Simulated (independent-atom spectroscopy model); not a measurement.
Simulated: angle-resolved photoelectron peak ratio of a uniform film on a substrate, with effective attenuation lengths from TPP-2M inelastic mean free paths (nominal band gaps) corrected for elastic scattering by the single-scattering albedo, Dirac-Hartree-Slater cross sections, magic-angle geometry in the dipole approximation. Angles are from the surface normal. Film PbS (7.23 g/cm³) on SrTiO₃ (5.12 g/cm³), photon energy 1486.7 eV, peaks Pb 4d5/2 (film) and O 1s (substrate).

Attenuation lengths: 1.86 nm for the film peak in the film, 1.69 nm for the substrate peak in the film and 1.58 nm in the substrate.

Q: The model is R = R∞·[1 − exp(−d/(L_f cos θ))]/exp(−d/(L_s cos θ)), with L_f and L_s the lengths of the film and substrate peaks in the film, and R∞ = 1.899 the ratio of the two bulk signals. How thick is the film?

```
emission angle (°)  film/substrate ratio
                 0                 0.870
                10                 0.887
                20                 0.940
                30                  1.04
                40                  1.22
                45                  1.35
                50                  1.54
                55                  1.80
```

A: d = 0.68 nm. At normal emission 1 − exp(−d/L_f) = 0.307 and exp(−d/L_s) = 0.669, which gives R ≈ 0.870.
